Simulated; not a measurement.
## LuSi (CsCl-type structure)

The computed numbers are results of r²SCAN, scalar-relativistic (no spin polarisation) in a plane-wave PAW code at 500 eV, 10×10×10 k-mesh, Gaussian smearing of 0.05 eV. The datasets are the program's generated set soft_2.

```xyz
2
Lattice="3.4396 0.0000 0.0000 0.0000 3.4396 0.0000 0.0000 0.0000 3.4396" Properties=species:S:1:pos:R:3 pbc="T T T"
Lu    0.0000    0.0000    0.0000
Si    1.7198    1.7198    1.7198
```

This is a trial structure made by placing the elements on a prototype's sites, so it needn't be the stable form.

The run above is the reference. The same cell was run again with other input settings; several of them aren't fit for production, so the rows show the settings' effect and aren't properties of the material.

```tsv
keys changed	outcome	ΔE (meV/atom)	P (GPa)	gap on the mesh (eV)	cell moment (μB)	largest force component (eV/Å)	SCF iterations	rough core-seconds	new warnings
none (reference)	converged	0.0	0.1	metal	–	0.000	–	–	–
hamiltonian.xc: "r2scan" → "pbe"	converged	–	0.8	metal	–	0.000	7	4	–
scf.mixing.algorithm: "msr1"; scf.mixing.beta: 0.9; scf.mixing.ndim: 8; scf.eigensolver.kind: "davidson"; basis.precision: "f64"; hamiltonian.xc: "r2scan" → "pbe"	converged	–	0.8	metal	–	0.000	6	5	–
basis.xc_grid: 1; scf.lower_state_search: "light"; scf.algorithm: "density_mixing"	converged	0.5	0.1	metal	–	0.000	8	7	–
scf.occupations.width: 0.05 → null; scf.occupations.method: "gaussian" → "tetrahedron"; kpoints.mp_grid.shift: [0.5, 0.5, 0.5]; basis.ecutwfc: 500 → "18.4 Ry"	converged	490.2	0.2	metal	–	0.000	7	2.1	band table not solved further; cutoff below recommended; tetrahedron derivatives may miss energy slope
scf.algorithm: "direct_min"	converged	0.0	0.1	metal	–	0.000	6	24	–
scf.eigensolver.kind: "davidson"	converged	0.0	0.1	metal	–	0.000	8	12	–
```

These changes also left energy (to 0.1 meV/atom), pressure, gap, moment and forces as in the reference: scf.occupations.method: "gaussian" → "fermi_dirac"; scf.occupations.width: 0.05 → 0.001.

ΔE is the energy with the smearing extrapolated to zero. It is left out where the change alters the Hamiltonian or the spin treatment. The varied runs start from atomic densities (corrected by the program's trained start where that serves), with the default search for lower states unless a row changes it.

**Question.** What happens with these changes: kpoints.mp_grid.shift: [0.5, 0.5, 0.5]; basis.ecutwfc: 500 → "33.1 Ry"?

**Answer.** outcome converged, ΔE (meV/atom) -7.7, P (GPa) 0.0, gap on the mesh (eV) metal, largest force component (eV/Å) 0.000, SCF iterations 7, rough core-seconds 5, new warnings cutoff below recommended.

Changing scf.algorithm only steers the path to self-consistency, so the energy stays within 0.5 meV/atom.

Changing scf.eigensolver.kind only steers the path to self-consistency, so the energy stays within 0.5 meV/atom.

1 further run (cut off, refused for memory, with changed atoms or starts, or in doubt) is left out.

Of the reference: These numbers lack spin–orbit coupling. The cell is a metal with an odd number of electrons, and spin polarisation wasn't tried.

Hardware used for the timed runs behind this: 2 threads of Arm Neoverse V2. The hosts were shared with other jobs. The program was a development build.
